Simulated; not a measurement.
SiRu:
```
CELL_PARAMETERS angstrom
      4.73656     0.00000     0.00000
      0.00000     4.73656     0.00000
      0.00000     0.00000     4.73656
ATOMIC_POSITIONS crystal
  Si 0.16254 0.33746 0.66254
  Si 0.33746 0.66254 0.16254
  Si 0.66254 0.16254 0.33746
  Si 0.83746 0.83746 0.83746
  Ru 0.87097 0.62903 0.37097
  Ru 0.62903 0.37097 0.87097
  Ru 0.37097 0.87097 0.62903
  Ru 0.12903 0.12903 0.12903
```

This is the PBE-relaxed structure. Tensor components refer to the Cartesian frame of this cell.

Task: All from DFT-PBE with PAW potentials, unless another level is named. Estimate the smallest direct gap on the standard path.

Result: 0.34 eV.

Task: Predict the formation energy from the elements (no fitted shifts).

Result: -0.63 eV/atom.

Task: What about the band gap?

Result: 0.22 eV (indirect).

Task: Next, the conduction-band minimum?

Result: off the standard path, at k = (0.000, 0.232, 0.294).

Task: What about the valence-band maximum?

Result: on the Γ–X line, 45 % of the way from Γ.

Space group P2_13. Symmetry was held in the PBE relaxation. The run is not spin-polarised. The references are the lowest solids computed at this level, not always the standard phases. Spin–orbit coupling is left out wherever it is not named.

Potentials: the earlier of the program's two PAW sets.
